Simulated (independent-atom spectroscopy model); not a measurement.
**CaTcN₃: electron backscattering and penetration**

Material: CaTcN₃, density 4.372 g/cm³ (from a DFT-relaxed cell). Monte Carlo simulation with 6000 electron tracks, free-atom Dirac elastic cross sections and the Joy-Luo stopping power; no straggling, secondaries or channelling.

Input settings:

```yaml
task: "sem"
elements: ["Ca", "Tc", "N"]
counts: [1, 1, 3]
density: 4.372   # g/cm^3
beam_energy: [2, 5, 15]   # keV
tilt: 60   # deg
```

Beam tilt 60° from the normal.

```csv
beam (keV),backscatter coefficient,mean exit energy / beam energy,depth holding 99 % of tracks (nm),median deposition depth (nm),radius holding 90 % of exits (nm)
2,0.44,0.71,46,10,30
5,0.46,0.74,180,47,120
15,0.47,0.76,1100,290,740
```

Run: 0.47 s of CPU time on 1 thread of Intel(R) Xeon(R) Processor @ 2.60GHz (shared host), peak memory 0.87 GiB.
